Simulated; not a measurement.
LaLuO₃:
```cif
data_LaLuO3
_chemical_formula_sum 'La1 Lu1 O3'
_space_group_name_H-M_alt 'Pm-3m'
_space_group_IT_number 221
_space_group_name_Hall '-P 4 2 3'
_cell_length_a 4.19302
_cell_length_b 4.19302
_cell_length_c 4.19302
_cell_angle_alpha 90.000
_cell_angle_beta 90.000
_cell_angle_gamma 90.000
loop_
_atom_site_label
_atom_site_type_symbol
_atom_site_symmetry_multiplicity
_atom_site_Wyckoff_symbol
_atom_site_fract_x
_atom_site_fract_y
_atom_site_fract_z
_atom_site_occupancy
La1 La 1 a 0.00000 0.00000 0.00000 1
Lu1 Lu 1 b 0.50000 0.50000 0.50000 1
O1 O 3 c 0.00000 0.50000 0.50000 1
```

This is the PBEsol-relaxed structure.

All from PBEsol in a plane-wave PAW code, unless another level is named. Estimate the band gap.

1.43 eV (direct).

What about the electron effective mass, band 2 of 2 at the edge?

0.80 along [100], 0.89 along [110], 0.99 along [111] (mₑ).

What about the hole effective mass, band 2 of 3 at the edge?

3.2 along [100], 0.75 along [110], 1.0 along [111] (mₑ).

Give the valence-band maximum.

at Γ.

A made-up cell: these elements were put on the sites of a structure type; neither database checked (COD, Materials Project) lists it. Whether it is the stable phase at ambient conditions was not checked. The PBEsol relaxation kept the symmetry of its start. At this level the phase is dynamically unstable (imaginary phonons). Spin–orbit coupling is left out wherever it is not named.

Potentials: the earlier of the program's two PAW sets. The files were generated under PBE; for other functionals the program regenerates the frozen cores, and for LDA and PBEsol the local potential too.
